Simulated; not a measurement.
La2O3:
```xyz
5
Lattice="3.9353 0.0000 0.0000 -1.9677 3.4081 0.0000 0.0000 0.0000 6.1255" Properties=species:S:1:pos:R:3 pbc="T T T"
La     1.9677     1.1360     4.6179
La     0.0000     2.2721     1.5076
O      1.9677     1.1360     2.1675
O      0.0000     2.2721     3.9579
O      0.0000     0.0000     0.0000
```

Relaxed with r²SCAN.

Problem. Give charges and volumes of the independent atoms from Bader basins, with the unnamed program at the r²SCAN level (PAW).

Solution. 

```json
[
 {"atom": "La1", "Bader charge (e)": "+2.09", "Bader volume (Å³)": "18.8"},
 {"atom": "O3", "Bader charge (e)": "-1.37", "Bader volume (Å³)": "14.4"},
 {"atom": "O5", "Bader charge (e)": "-1.44", "Bader volume (Å³)": "15.7"}
]
```

Space group P-3m1 (La2O3 or Ni2Al3 type). Symmetry was held in the r²SCAN relaxation; of distortions, only those at the zone centre were tested. Spin–orbit coupling is left out wherever it is not named.

Potentials: the earlier of the program's two PAW sets. The files were generated under PBE; for other functionals the program regenerates the frozen cores, and for LDA and PBEsol the local potential too.
